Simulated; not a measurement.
Unnamed-code input:

Unnamed-code input:
```yaml
crystal:
  lattice:
    - [1.6299589161, -4.3215491515, 0.0]
    - [1.6299589161, 4.3215491515, 0.0]
    - [0.0, 0.0, 3.1321219526]
  atoms:
    - { symbol: Nb, position: [0.854455168, 0.145544832, 0.25] }
    - { symbol: Nb, position: [0.145544832, 0.854455168, 0.75] }
    - { symbol: B, position: [0.5581705155, 0.4418294845, 0.25] }
    - { symbol: B, position: [0.4418294845, 0.5581705155, 0.75] }
kpoints:
  mp_grid: { grid: [13, 13, 13] }
  band_path:
    path:
      - [[0.0, 0.0, 0.0], [-0.5, 0.5, 0.0], [-0.2855643119, 0.7144356881, 0.0]]  # Γ-Y-C_0
      - [[0.2855643119, 0.2855643119, 0.0], [0.0, 0.0, 0.0], [0.0, 0.0, 0.5], [0.2855643119, 0.2855643119, 0.5]]  # Σ_0-Γ-Z-A_0
      - [[-0.2855643119, 0.7144356881, 0.5], [-0.5, 0.5, 0.5], [-0.5, 0.5, 0.0]]  # E_0-T-Y
      - [[0.0, 0.0, 0.0], [0.0, 0.5, 0.0], [0.0, 0.5, 0.5], [0.0, 0.0, 0.5], [-0.5, 0.5, 0.5]]  # Γ-S-R-Z-T
    npoints: 10
basis: { xc_grid: 2 }
hamiltonian:
  xc: lda
  pseudopotentials: { kind: paw }
scf:
  n_extra_bands: 8
  convergence: { dr2_threshold: 0.0000000001 }
  occupations: { method: gaussian, width: 0.05 }
checkpoint: { write: metal.run }
output:
  forces: true
  stress: true
  eigenvalues: true
  cutoff_correction: 700 eV
  dos:
    e_range: [-15.0, 12.0]
    de: 0.05
    nscf_kmesh: { grid: [20, 20, 20] }
    projected: { site_lists: { cell: [B, Nb] } }
```

Output (shortened):

```
Pseudopotentials: kind: paw
Pseudopotential: Nb, paw, valence charge 13
Pseudopotential: B, paw, valence charge 3
Functional definition: SPW92
Crystal: 4 atoms, lattice volume = 44.125 Å³
Basis set: ecut = 420 eV, 873 PW (Γ), exchange–correlation on 64×64×48 points (8 copies of the dense FFT grid, shifted against one another)
Bands: 24, of which v1, the nominal top of the filled ones, is band 16 counted from 1 (15 counted from 0)
Symmetry: 8 space group operations
Space group: Cmcm (ITA 63), of the structure as read, at distance tolerance 3.5e-5 Å
k-points: 343 of 2197
PAW frozen core: Nb, regenerated for the run's functional, and the local potential with it
PAW frozen core: B, regenerated for the run's functional, and the local potential with it
Initial wavefunctions: pseudopotential atomic-orbital guess
Eigensolver: davidson
Functional: x = slater, c = lda
SCF iter   1: F=—  HF=-9188.053447 eV  |F-HF|=—  |Δ(HF+E_count)|=         —  Δρ=6.49e-3  dr2=1.45e-2  ethr=1.77e-3  ⟨swp⟩=5.9  Hψ=37997  notcnv=0  defer=237
all-band conjugate gradients solve this SCF's bands
preconditioner: auto → Kerker (q_TF=auto, 2.586 Å⁻¹)
SCF iter   2: F=—  HF=-9188.050845 eV  |F-HF|=—  |Δ(HF+E_count)|=   2.60e-3  Δρ=3.72e-3  dr2=5.41e-3  ethr=4.54e-5  ⟨swp⟩=1.0  Hψ=11030  notcnv=0  defer=270
SCF iter   3: F=—  HF=-9188.049601 eV  |F-HF|=—  |Δ(HF+E_count)|=   1.24e-3  Δρ=4.19e-4  dr2=8.77e-5  ethr=1.69e-5  ⟨swp⟩=2.1  Hψ=9717  notcnv=0  defer=270
SCF iter   4: F=—  HF=-9188.049576 eV  |F-HF|=—  |Δ(HF+E_count)|=   2.53e-5  Δρ=7.33e-5  dr2=1.22e-6  ethr=2.74e-7  ⟨swp⟩=2.5  Hψ=11466  notcnv=0  defer=270
SCF iter   5: F=—  HF=-9188.049576 eV  |F-HF|=—  |Δ(HF+E_count)|=   1.25e-7  Δρ=2.20e-5  dr2=1.24e-7  ethr=3.81e-9  ⟨swp⟩=2.1  Hψ=12175  notcnv=0  defer=270
SCF iter   6: F=—  HF=-9188.049576 eV  |F-HF|=—  |Δ(HF+E_count)|=   2.07e-8  Δρ=3.23e-6  dr2=4.82e-9  ethr=3.86e-10  ⟨swp⟩=2.4  Hψ=10467  notcnv=0  defer=270
SCF iter   7: F=—  HF=-9188.049576 eV  |F-HF|=—  |Δ(HF+E_count)|=   1.04e-9  Δρ=5.36e-7  dr2=1.17e-10  ethr=1.51e-11  ⟨swp⟩=2.0  Hψ=9584  notcnv=0  defer=270
SCF iter   8: F=-9188.049576 eV  HF=-9188.049576 eV  |F-HF|=1.82e-12  |Δ(HF+E_count)|=  3.27e-11  Δρ=6.60e-8  dr2=1.70e-12  ethr=1.00e-12  ⟨swp⟩=7.7  Hψ=30256  notcnv=0
SCF 1 converged in 8 iterations: F = -9188.049576 eV  dr2 = 1.70e-12
NSCF: frozen V_eff on 114 k-points
NSCF: frozen V_eff on 1221 k-points
SCF converged after 8 iterations
Free energy (F): -9188.049576 eV
Harris-Foulkes:  -9188.049576 eV  (|F-HF|=1.82e-12)
Internal energy: -9188.048481 eV  (E = F + TS)
E sigma→0 (E₀):  -9188.049029 eV
Entropy (-TS):   -0.001095 eV (-0.274 meV/atom)
Estimated correction to a cutoff of 700 eV: -0.003908 eV
Fermi energy:    18.170309 eV
--- Per-component energies (eV) ---
  E_band       = -72.972000
  E_kinetic    = 894.905100
  E_local      = -1370.143895  (includes V_loc(G=0)·N_el)
  E_nonlocal   = 269.183396
  E_hartree    = 433.825793
  E_xc         = -417.283082
  E_vxc        = -507.221722  (∫ρ·V_xc dr)
  E_paw        = -6074.795969  (= ΣΔE_a)
  E_vpaw       = -227.346496  (= ΣTr[D̂ρ^β])
  E_aug_tail   = 0.000007  (compensation charges beyond the density's cutoff)
  E_ewald      = -2924.682890
  E_core_change = 0.943057  (= ΣΔE_core)
  E_smearing   = -0.001095  (= −TS)
  E_closure    =  0.000000  (closes the sum)
  Σ components = -9188.049576   (vs F -9188.049576, Δ=0.00e0)
  [band-id]    e_kinetic+e_local+e_nonlocal+2·e_hartree+e_vxc+e_vpaw+e_augmentation_tail = -72.972023   (vs E_band -72.972000, Δ=-2.37e-5)
--- Forces (eV/Å), atoms counted from 1 ---
  atom   1  Nb     0.00000000     0.00000181     0.00000000
  atom   2  Nb     0.00000000    -0.00000181     0.00000000
  atom   3  B      0.00000000     0.00119764     0.00000000
  atom   4  B      0.00000000    -0.00119764     0.00000000
  max |Σ_I F_I| component: 0.00e0 eV/Å
--- Stress (GPa, compression-positive) ---
        0.008893       0.000000       0.000000
        0.000000       0.004483       0.000000
        0.000000       0.000000      -0.004497
  P = ⅓ Tr σ = 0.0030 GPa (0.030 kbar)
  The stress holds the Pulay correction. Without it, at fixed plane waves, as pw.x and ABINIT print it: P = -0.1228 GPa
  The stress includes an estimate of the error left by incomplete SCF convergence (largest component 0.0001 GPa).
--- Band table (eV; the first three rows and the last of 343) ---
  k-point 0: bands = ["-36.4769", "-36.2094", "-13.1171", "-12.6002", "-12.5590", "-12.2981", "-12.0662", "-12.0456", "6.5991", "11.2527", "14.4675", "14.9413", "15.1851", "15.2715", "17.2580", "18.3650", "18.9068", "19.6128", "20.7487", "20.7491", "21.6783", "23.1946", "23.5725", "26.1144"]
  k-point 1: bands = ["-36.4709", "-36.2111", "-13.1010", "-12.5929", "-12.5810", "-12.2993", "-12.0805", "-12.0768", "6.6879", "11.3375", "14.1872", "14.8810", "15.3481", "15.3612", "17.1414", "18.0942", "18.9008", "19.7127", "20.6281", "20.7749", "21.6198", "23.6836", "23.7393", "26.0437"]
  k-point 2: bands = ["-36.4535", "-36.2163", "-13.0541", "-12.6398", "-12.5717", "-12.3035", "-12.1770", "-12.1094", "6.9468", "11.5686", "13.5820", "14.7286", "15.6049", "15.6473", "16.7989", "17.4148", "18.9421", "19.9922", "20.5750", "20.8632", "21.5606", "23.8520", "24.8728", "25.8042"]
  k-point 342: bands = ["-36.3118", "-36.2977", "-13.1790", "-13.1595", "-12.4287", "-12.3678", "-12.1351", "-12.1198", "9.3425", "9.9633", "14.1662", "14.7541", "15.6991", "15.8306", "16.4179", "16.8731", "18.1592", "18.7816", "19.1620", "19.6328", "21.9379", "22.2621", "27.3699", "27.4955"]
  band table: 24 of 24 bands, residual norms ≤ 1.0e-3 eV
```

Cost: very roughly 70 core-seconds on shared cores.

The workflow started from a Materials Project entry (that database holds measured and hypothetical structures alike); the Crystallography Open Database files this formula in space group No. 63, but the cells were not matched. Whether it is the stable phase at ambient conditions was not checked. Symmetry was held in the LDA relaxation; of distortions, only those at the zone centre were tested. No spin polarisation was allowed. Spin–orbit coupling is left out wherever it is not named.

Potentials: the later of the program's two PAW sets.

The unnamed code is a plane-wave DFT program.
